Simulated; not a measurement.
NbO in space group Pm-3m (No. 221; Nb on 3c, O on 3d), r²SCAN (plane waves, PAW), all energies at zero smearing, with the estimated change up to a 700 eV cutoff added, with one set of potentials and settings (totals compare only within such a set). Cell of 6 atoms (3 Nb, 3 O): -15402.249 eV.

| element | reference phase | E (eV/atom) |
|---|---|---|
| Nb | Im-3m, 1 atoms in the cell | -4563.6587 |
| O | C2/m, 4 atoms in the cell, spin-polarised | -566.0346 |

Formation energy per atom, worked out: (-15402.249 − 3×(-4563.6587) − 3×(-566.0346))/6 = -2.195 eV/atom (-212 kJ per mol of atoms), at 0 K, without zero-point energy or fitted corrections.

The workflow started from a Materials Project entry (that database holds measured and hypothetical structures alike); the Crystallography Open Database files this formula in space group No. 221, but the cells were not matched. Its standing as an ambient phase is unchecked. Symmetry was held in the r²SCAN relaxation; whether a distortion lowers the energy is not shown. The run is not spin-polarised. The references are the lowest solids computed at this level, not always the standard phases (solids in place of the gases).

Potentials: the earlier of the program's two PAW sets.
